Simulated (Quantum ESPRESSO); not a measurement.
# Band energies of K2Te

```xyz
3
Lattice="0.0000 4.0446 4.0446 4.0446 0.0000 4.0446 4.0446 4.0446 0.0000" Properties=species:S:1:pos:R:3 pbc="T T T"
K      6.0669     6.0669     6.0669
K      2.0223     2.0223     2.0223
Te     0.0000     0.0000     0.0000
```

PBE (stringent potentials; Quantum ESPRESSO, PseudoDojo norm-conserving, 107 Ry, no spin-orbit coupling); path ΓXWKΓLUWLK,UX; energies in eV from the valence-band maximum.

| k (1/Å) | point | band 17 | band 18 | band 19 | band 20 | band 21 | band 22 | band 23 | band 24 |
|---|---|---|---|---|---|---|---|---|---|
| 0.00 | Γ | -12.93 | -8.54 | -0.06 | -0.06 | -0.06 | 2.26 | 5.00 | 5.00 |
| 0.22 |  | -12.93 | -8.51 | -0.30 | -0.06 | -0.06 | 2.80 | 4.79 | 5.14 |
| 0.55 |  | -12.91 | -8.39 | -0.72 | -0.03 | -0.03 | 3.39 | 4.67 | 5.27 |
| 0.78 | X | -12.90 | -8.36 | -0.80 | -0.02 | -0.02 | 3.16 | 4.36 | 6.06 |
| 1.17 | W | -12.90 | -8.36 | -0.44 | -0.44 | -0.05 | 3.46 | 5.12 | 5.12 |
| 1.44 | K | -12.90 | -8.36 | -0.61 | -0.28 | -0.01 | 3.45 | 4.67 | 5.85 |
| 1.75 |  | -12.91 | -8.41 | -0.55 | -0.20 | -0.01 | 3.95 | 4.63 | 5.04 |
| 2.06 |  | -12.93 | -8.51 | -0.27 | -0.06 | -0.05 | 2.73 | 4.94 | 5.02 |
| 2.26 | Γ | -12.93 | -8.54 | -0.06 | -0.06 | -0.06 | 2.26 | 5.00 | 5.00 |
| 2.60 |  | -12.95 | -8.47 | -0.48 | -0.03 | -0.03 | 3.26 | 4.99 | 4.99 |
| 2.82 |  | -12.97 | -8.41 | -0.70 | -0.01 | -0.01 | 3.96 | 4.89 | 5.03 |
| 2.94 | L | -12.99 | -8.40 | -0.73 | 0.00 | 0.00 | 4.09 | 4.72 | 5.04 |
| 3.13 |  | -12.94 | -8.39 | -0.66 | -0.13 | 0.00 | 4.13 | 4.40 | 5.19 |
| 3.32 |  | -12.91 | -8.37 | -0.56 | -0.32 | 0.00 | 3.60 | 4.73 | 5.62 |
| 3.41 | U | -12.90 | -8.36 | -0.61 | -0.28 | -0.01 | 3.45 | 4.67 | 5.85 |
| 3.69 | W | -12.90 | -8.36 | -0.44 | -0.44 | -0.05 | 3.46 | 5.12 | 5.12 |
| 3.96 |  | -12.93 | -8.38 | -0.60 | -0.24 | -0.01 | 3.87 | 4.64 | 5.35 |
| 4.14 |  | -12.97 | -8.40 | -0.71 | -0.04 | 0.00 | 4.17 | 4.48 | 5.08 |
| 4.24 | L | -12.99 | -8.40 | -0.73 | 0.00 | 0.00 | 4.09 | 4.72 | 5.04 |
| 4.39 |  | -12.95 | -8.39 | -0.68 | -0.10 | 0.00 | 4.23 | 4.31 | 5.15 |
| 4.55 |  | -12.91 | -8.38 | -0.58 | -0.28 | 0.00 | 3.74 | 4.70 | 5.45 |
| 4.71 | K | -12.90 | -8.36 | -0.61 | -0.28 | -0.01 | 3.45 | 4.67 | 5.85 |
| 4.71 | U | -12.90 | -8.36 | -0.61 | -0.28 | -0.01 | 3.45 | 4.67 | 5.85 |
| 4.99 | X | -12.90 | -8.36 | -0.80 | -0.02 | -0.02 | 3.16 | 4.36 | 6.06 |

The PBE gap is indirect, 2.26 eV, from 25 % of the way from K to Γ to Γ; the smallest direct gap is 2.33 eV. Another valence extremum on the path lies within 0.02 eV, too close to call.

Spin-orbit coupling is left out, which matters for elements this heavy: edges can move by tenths of an eV.

Geometry relaxed with PBEsol.
